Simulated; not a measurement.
Input:

Input:
```yaml
crystal:
  lattice:
    - [3.9654632198, 0.0, 0.0]
    - [0.0, 3.9622672265, 0.0]
    - [0.0, 0.0, 11.2048806535]
  atoms:
    - { symbol: Si, position: [0.25, 0.0, 0.3207282583] }
    - { symbol: Si, position: [0.25, 0.5, 0.4400667636] }
    - { symbol: Si, position: [0.75, 0.5, 0.5599332364] }
    - { symbol: Si, position: [0.75, 0.0, 0.6792717417] }
    - { symbol: Ge, position: [0.25, 0.0, 0.8039691179] }
    - { symbol: Ge, position: [0.25, 0.5, 0.9348910023] }
    - { symbol: Ge, position: [0.75, 0.5, 0.0651089977] }
    - { symbol: Ge, position: [0.75, 0.0, 0.1960308821] }
kpoints:
  mp_grid: { grid: [7, 7, 3] }
  band_path:
    path:
      - [[0.0, 0.0, 0.0], [0.5, 0.0, 0.0], [0.5, 0.5, 0.0], [0.0, 0.5, 0.0], [0.0, 0.0, 0.0], [0.0, 0.0, 0.5], [0.5, 0.0, 0.5], [0.5, 0.5, 0.5], [0.0, 0.5, 0.5], [0.0, 0.0, 0.5]]  # Γ-X-S-Y-Γ-Z-U-R-T-Z
      - [[0.5, 0.0, 0.0], [0.5, 0.0, 0.5]]  # X-U
      - [[0.0, 0.5, 0.0], [0.0, 0.5, 0.5]]  # Y-T
      - [[0.5, 0.5, 0.0], [0.5, 0.5, 0.5]]  # S-R
      - [VBM, CBM]
    npoints: 9
basis: { xc_grid: 2 }
hamiltonian:
  xc: pbe
  pseudopotentials: { kind: paw }
scf:
  n_extra_bands: 16
  convergence: { dr2_threshold: 0.0000000001 }
  occupations: { method: fixed }
checkpoint: { write: static.run }
output:
  forces: true
  stress: true
  eigenvalues: true
  cutoff_correction: 700 eV
  dos:
    e_range: [-15.0, 12.0]
    de: 0.05
    nscf_kmesh: { grid: [11, 11, 4] }
    projected: { site_lists: { cell: [Ge, Si] } }
```

Output (shortened):

```
Pseudopotential: Si, paw, valence charge 4
Pseudopotential: Ge, paw, valence charge 14
Functional definition: PBE
Crystal: 8 atoms, lattice volume = 176.054 Å³
Basis set: ecut = 420 eV, 3413 PW (Γ), exchange–correlation on 54×54×150 points (8 copies of the dense FFT grid, shifted against one another)
Bands: 52, of which v1, the nominal top of the filled ones, is band 36 counted from 1 (35 counted from 0)
Symmetry: 8 space group operations
Space group: Pmma (ITA 51), of the structure as read, at distance tolerance 5.6e-5 Å
k-points: 32 of 147
SCF iter   1: F=—  HF=-19723.031564 eV  |F-HF|=—  |Δ(HF+E_count)|=         —  Δρ=1.59e-3  dr2=4.18e-2  ethr=1.77e-3  ⟨swp⟩=4.0  Hψ=5495  notcnv=0  defer=429
preconditioner: auto → Resta (q_TF=auto, 2.351 Å⁻¹)
SCF iter   2: F=—  HF=-19723.025793 eV  |F-HF|=—  |Δ(HF+E_count)|=   5.77e-3  Δρ=9.62e-4  dr2=2.12e-3  ethr=5.81e-5  ⟨swp⟩=2.7  Hψ=2835  notcnv=0  defer=448
SCF iter   3: F=—  HF=-19723.025537 eV  |F-HF|=—  |Δ(HF+E_count)|=   2.57e-4  Δρ=5.17e-4  dr2=5.30e-4  ethr=2.95e-6  ⟨swp⟩=2.0  Hψ=2560  notcnv=0  defer=448
SCF iter   4: F=—  HF=-19723.025706 eV  |F-HF|=—  |Δ(HF+E_count)|=   1.69e-4  Δρ=1.73e-4  dr2=9.69e-5  ethr=7.36e-7  ⟨swp⟩=2.2  Hψ=1623  notcnv=0  defer=433
SCF iter   5: F=—  HF=-19723.025794 eV  |F-HF|=—  |Δ(HF+E_count)|=   8.78e-5  Δρ=4.90e-5  dr2=5.21e-6  ethr=1.35e-7  ⟨swp⟩=2.0  Hψ=2497  notcnv=0  defer=334
SCF iter   6: F=—  HF=-19723.025807 eV  |F-HF|=—  |Δ(HF+E_count)|=   1.26e-5  Δρ=1.47e-5  dr2=5.57e-7  ethr=7.23e-9  ⟨swp⟩=2.0  Hψ=2497  notcnv=0  defer=321
SCF iter   7: F=—  HF=-19723.025806 eV  |F-HF|=—  |Δ(HF+E_count)|=   7.83e-8  Δρ=5.91e-6  dr2=5.17e-8  ethr=7.73e-10  ⟨swp⟩=2.0  Hψ=2497  notcnv=0  defer=321
SCF iter   8: F=—  HF=-19723.025806 eV  |F-HF|=—  |Δ(HF+E_count)|=   8.76e-9  Δρ=1.53e-6  dr2=2.80e-9  ethr=7.18e-11  ⟨swp⟩=2.0  Hψ=2491  notcnv=0  defer=321
SCF iter   9: F=-19723.025806 eV  HF=-19723.025806 eV  |F-HF|=1.60e-10  |Δ(HF+E_count)|=   5.38e-9  Δρ=2.21e-7  dr2=9.39e-11  ethr=1.00e-12  ⟨swp⟩=13.7  Hψ=10725  notcnv=0
SCF 1 converged in 9 iterations: F = -19723.025806 eV  dr2 = 9.39e-11
NSCF: frozen V_eff on 64 k-points
NSCF: frozen V_eff on 64 k-points
NSCF: frozen V_eff on 64 k-points
NSCF: frozen V_eff on 64 k-points
NSCF: frozen V_eff on 50 k-points
NSCF: frozen V_eff on 35 k-points
NSCF: frozen V_eff on 64 k-points
NSCF: frozen V_eff on 10 k-points
NSCF: frozen V_eff on 33 k-points
NSCF: frozen V_eff on 29 k-points
NSCF: frozen V_eff on 19 k-points
NSCF: frozen V_eff on 16 k-points
NSCF: frozen V_eff on 3 k-points
NSCF: frozen V_eff on 122 k-points
NSCF: frozen V_eff on 108 k-points
SCF converged after 9 iterations
Free energy (F): -19723.025806 eV
Harris-Foulkes:  -19723.025806 eV  (|F-HF|=1.60e-10)
Internal energy: -19723.025806 eV  (E = F + TS)
E sigma→0 (E₀):  -19723.025806 eV
Estimated correction to a cutoff of 700 eV: -0.005714 eV
Fermi energy:    7.163635 eV
--- Per-component energies (eV) ---
  E_band       = -630.961688
  E_kinetic    = 603.910973
  E_local      = -14002.813068  (includes V_loc(G=0)·N_el)
  E_nonlocal   = 1777.420278
  E_hartree    = 6348.236355
  E_xc         = -521.492009
  E_vxc        = -443.410044  (∫ρ·V_xc dr)
  E_paw        = -10130.878770  (= ΣΔE_a)
  E_vpaw       = -1262.543586  (= ΣTr[D̂ρ^β])
  E_aug_tail   = 0.001149  (compensation charges beyond the density's cutoff)
  E_ewald      = -3797.410715
  E_smearing   =  0.000000  (= −TS)
  E_closure    = 0.000000  (closes the sum)
  Σ components = -19723.025806   (vs F -19723.025806, Δ=0.00e0)
  [band-id]    e_kinetic+e_local+e_nonlocal+2·e_hartree+e_vxc+e_vpaw+e_augmentation_tail = -630.961587   (vs E_band -630.961688, Δ=1.01e-4)
--- Forces (eV/Å), atoms counted from 1 ---
  atom   1  Si     0.00000000     0.00000000     0.00000276
  atom   2  Si     0.00000000     0.00000000     0.00014482
  atom   3  Si     0.00000000     0.00000000    -0.00014482
  atom   4  Si     0.00000000     0.00000000    -0.00000276
  atom   5  Ge     0.00000000     0.00000000     0.00004621
  atom   6  Ge     0.00000000     0.00000000     0.00002022
  atom   7  Ge     0.00000000     0.00000000    -0.00002022
  atom   8  Ge     0.00000000     0.00000000    -0.00004621
  max |Σ_I F_I| component: 0.0 eV/Å
--- Stress (GPa, compression-positive) ---
        0.001160       0.000000       0.000000
        0.000000       0.001480       0.000000
        0.000000       0.000000       0.002023
  P = ⅓ Tr σ = 0.0016 GPa (0.016 kbar)
--- Band table (eV; the first three rows and the last of 32) ---
  k-point 0: bands = ["-17.4173", "-17.4131", "-17.3928", "-17.3760", "-17.3643", "-17.3286", "-17.2912", "-17.2852", "-17.2611", "-17.2393", "-17.2319", "-17.2073", "-17.1955", "-17.1944", "-17.1579", "-17.1447", "-17.1385", "-17.1231", "-17.1176", …
  k-point 1: bands = ["-17.4173", "-17.4131", "-17.3928", "-17.3760", "-17.3643", "-17.3286", "-17.2912", "-17.2852", "-17.2611", "-17.2393", "-17.2319", "-17.2073", "-17.1955", "-17.1944", "-17.1579", "-17.1447", "-17.1385", "-17.1231", "-17.1176", …
  k-point 2: bands = ["-17.4186", "-17.4182", "-17.3919", "-17.3699", "-17.3587", "-17.3286", "-17.2836", "-17.2809", "-17.2622", "-17.2387", "-17.2297", "-17.2099", "-17.1964", "-17.1960", "-17.1613", "-17.1519", "-17.1490", "-17.1216", "-17.1142", …
  k-point 31: bands = ["-17.4240", "-17.4170", "-17.3808", "-17.3793", "-17.3023", "-17.2927", "-17.2833", "-17.2797", "-17.2560", "-17.2354", "-17.2169", "-17.2152", "-17.2093", "-17.2033", "-17.2013", "-17.1967", "-17.1327", "-17.1323", "-17.1005", …
```

Cost: roughly 3 core-minutes on shared cores.

The start of the workflow was typed in or built on a structure type; neither database checked (COD, Materials Project) lists it. Its standing as an ambient phase is unchecked. The cell was relaxed with PBE under the symmetry of its start; its stability against distortions is not shown here. Scalar-relativistic: spin–orbit coupling is off unless named, which matters more the heavier the elements.

Potentials: the later of the program's two PAW sets.

The program is a plane-wave DFT code.
